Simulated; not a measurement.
CHF3 on a (001) slab of Hf (P6_3/mmc (No. 194)), 4 planes, outer planes Hf (top) and Hf (bottom), 1 a cell of 34.8 Å², relaxed and still whole (its atoms last):

```xyz
21
Lattice="6.3397 0.0000 0.0000 -3.1698 5.4903 0.0000 0.0000 0.0000 27.7698" Properties=species:S:1:pos:R:3 pbc="T T T"
Hf    1.5849    0.9151    8.0000
Hf    0.0000    3.6602    8.0000
Hf    4.7548    0.9151    8.0000
Hf    3.1698    3.6602    8.0000
Hf    0.0000    1.8301   10.5098
Hf   -1.5849    4.5753   10.5098
Hf    3.1698    1.8301   10.5098
Hf    1.5849    4.5753   10.5098
Hf    1.5892    0.9105   13.1180
Hf   -0.0013    3.6666   13.1077
Hf    4.7546    0.9145   13.1095
Hf    3.1753    3.6633   13.1164
Hf    0.0004    1.8396   15.4837
Hf   -1.5784    4.5698   15.5178
Hf    3.1747    1.8340   15.5023
Hf    1.5837    4.5728   15.4924
F     0.7611    5.1557   19.3295
C    -0.1920    4.1992   19.4027
F    -1.3466    4.7163   18.8994
F    -0.3981    3.8914   20.6940
H     0.1080    3.3133   18.8204
```

Theory: DFT PBE+D3(BJ), scalar-relativistic, plane waves, PAW. Cutoff 420 eV; k points 4×4×1 on the computed 21-atom cell (Γ-centred); Gaussian smearing, width 0.10 eV; no spin polarisation. The cell repeats along c with a dipole correction in the vacuum.

It binds with 0.18 eV a molecule against the clean slab and the free molecule (no zero-point or thermal terms); its shortest contact is F–Hf 3.39 Å. Take first-order desorption with no barrier to adsorption, no reaction on the face and an assumed prefactor of 10^13 s⁻¹.

Task: How long does a molecule stay at 400 K?

Result: τ = ν⁻¹·exp(E/k_BT) with k_BT = 0.0345 eV: E/k_BT = 5.2, so τ ≈ 2×10^-11 s. At about one hit a site a second (10⁻⁶ mbar) the coverage is near τ × 1 s⁻¹, so a layer needs more than atmospheric pressure.

Task: Where does its peak lie in a desorption experiment heated at 1 K/s?

Result: The peak obeys E/(k_B·T_p²) = (ν/β)·exp(−E/k_BT_p). Solving gives T_p ≈ 68 K (E/k_BT_p = 30.7). An error of 0.1 eV in E moves it by about 38 K, and larger molecules have larger prefactors, which lowers it.

Task: Is this physisorption or chemisorption?

Result: The tightest contact, F–Hf 3.39 Å, is 1.46 times the sum of covalent radii, and deformation and lateral interaction add up to -0.01 eV; about 0.02 e cross the plane between them. This is physisorption.

Wall-clock times, where recorded: PBE+D3(BJ) cell relaxation (2 atoms), 14 s; PBE+D3(BJ) single point (3 runs, 5 to 21 atoms), 4 to 88 s each; PBE+D3(BJ) relaxation (4 runs, 5 to 21 atoms), 15 s to 50 min each. They ran on 4 threads of Arm Neoverse V2 or Intel Xeon 6975P-C (Granite Rapids). Launch command of the longest: `dft run input.yaml --threads 4 --pin off --max-ram 10240MiB --backend cpu --events-out ev --progress --plain --runs-dir out`. Each time covers all that its run computed. The hosts were shared with other jobs. The program was a development build.
